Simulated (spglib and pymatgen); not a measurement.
## CdGeO$_{3}$ in R-3

Space group R-3, hexagonal axes (No. 148); a = b = 5.194 Å, c = 15.257 Å, α = β = 90.00°, γ = 120.00°

```json
[
 {"atom": "Cd", "site": "6c", "symmetry": "3.", "x": "0.0000", "y": "0.0000", "z": "0.3674"},
 {"atom": "Ge", "site": "6c", "symmetry": "3.", "x": "0.0000", "y": "0.0000", "z": "0.1595"},
 {"atom": "O", "site": "18f", "symmetry": "1", "x": "0.3226", "y": "0.0500", "z": "0.2377"}
]
```

### Question
Generate every atomic position in the conventional cell.

### Answer
30 atoms, in fractional coordinates:

```csv
atom,x,y,z
Cd,0.0000,0.0000,0.3674
Cd,0.0000,0.0000,0.6326
Cd,0.3333,0.6667,0.0341
Cd,0.3333,0.6667,0.2993
Cd,0.6667,0.3333,0.7007
Cd,0.6667,0.3333,0.9659
Ge,0.0000,0.0000,0.1595
Ge,0.0000,0.0000,0.8405
Ge,0.3333,0.6667,0.5072
Ge,0.3333,0.6667,0.8262
Ge,0.6667,0.3333,0.1738
Ge,0.6667,0.3333,0.4928
O,0.0107,0.6167,0.4290
O,0.0500,0.7274,0.7623
O,0.0607,0.3441,0.9044
O,0.2726,0.3226,0.7623
O,0.2833,0.9393,0.9044
O,0.3226,0.0500,0.2377
O,0.3441,0.2833,0.0956
O,0.3833,0.3941,0.4290
O,0.3941,0.0107,0.5710
O,0.6059,0.9893,0.4290
O,0.6167,0.6059,0.5710
O,0.6559,0.7167,0.9044
O,0.6774,0.9500,0.7623
O,0.7167,0.0607,0.0956
O,0.7274,0.6774,0.2377
O,0.9393,0.6559,0.0956
O,0.9500,0.2726,0.2377
O,0.9893,0.3833,0.5710
```

Structure: Materials Project mp-8275, relaxed with DFT. Worked out with spglib and pymatgen to 0.01 Å.
